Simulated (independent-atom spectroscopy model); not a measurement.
X-ray reflectivity of Co / Zr / ZrN / W / SiC

Simulated: specular X-ray reflectivity by Parratt recursion with Névot-Croce roughness and Henke factors; no beam divergence or background; θ is the grazing angle of incidence, not 2θ. Photon energy 8047.8 eV; layers from the top.

```
layer  density (g/cm³)  thickness (nm)  roughness of its top (nm)
   Co             8.72             1.6                       0.31
   Zr             6.01            29.4                       0.25
  ZrN             6.19            5.68                       0.46
    W            19.18            12.1                        0.6
  SiC             3.21       substrate                       0.98
```

```tsv
θ (°)	log₁₀ R
0.07	-0.02
0.09	-0.03
0.11	-0.03
0.13	-0.04
0.15	-0.05
0.17	-0.05
0.19	-0.06
0.21	-0.07
0.23	-0.08
0.25	-0.09
0.27	-0.11
0.29	-0.13
0.31	-0.17
0.33	-0.29
0.35	-0.88
0.37	-0.44
0.39	-1.09
0.41	-0.67
0.43	-0.43
0.45	-0.67
0.47	-0.88
0.49	-0.49
0.51	-0.49
0.53	-0.77
0.55	-0.90
0.57	-0.69
0.59	-0.80
0.61	-1.39
0.63	-2.40
0.65	-1.89
0.67	-1.77
0.69	-1.50
0.71	-1.51
0.73	-2.01
0.75	-2.10
0.77	-1.53
0.79	-1.45
0.81	-1.76
0.83	-2.77
0.85	-2.56
```

The reflectivity stays below one half from 0.35° on. Away from its ends the grid shows 7 minima deeper than 0.02 in log₁₀ R, and log₁₀ R is -2.6 at 0.85°.
